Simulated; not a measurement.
A starting guess for Si:

```xyz
8
Lattice="-3.3180 3.3180 3.3180 3.3180 -3.3180 3.3180 3.3180 3.3180 -3.3180" Properties=species:S:1:pos:R:3 pbc="T T T"
Si     0.6656     0.6656     0.6656
Si    -0.6656     2.6524     0.6656
Si     0.6656    -0.6656     2.6524
Si     2.6524     0.6656    -0.6656
Si     2.6524     2.6524     2.6524
Si     0.6656     3.9836    -0.6656
Si    -0.6656     0.6656     3.9836
Si     3.9836    -0.6656     0.6656
```

**Question.** What pressure and largest force component does PBEsol (plane waves, PAW) find here?

**Answer.** -0.6 GPa and 0.16 eV/Å.

**Question.** Cell and atoms are relaxed under the start's symmetry. What changes?

**Answer.** The volume shrinks by 1.7 % and the energy changes by -4 meV/atom; space group Ia-3. Structure at the end of this first relaxation, on a coarse k-mesh:
```xyz
8
Lattice="-3.2995 3.2995 3.2995 3.2995 -3.2995 3.2995 3.2995 3.2995 -3.2995" Properties=species:S:1:pos:R:3 pbc="T T T"
Si     0.6767     0.6767     0.6767
Si    -0.6767     2.6228     0.6767
Si     0.6767    -0.6767     2.6228
Si     2.6228     0.6767    -0.6767
Si     2.6228     2.6228     2.6228
Si     0.6767     3.9762    -0.6767
Si    -0.6767     0.6767     3.9762
Si     3.9762    -0.6767     0.6767
```

The workflow started from an entry of the Crystallography Open Database (COD), which files this formula under 3 space groups. It is not the phase usual at ambient conditions (space group No. 227). The PBEsol relaxation kept the symmetry of its start; its stability against distortions is not shown here.

Potentials: the earlier of the program's two PAW sets. The files were generated under PBE; for other functionals the program regenerates the frozen cores, and for LDA and PBEsol the local potential too.
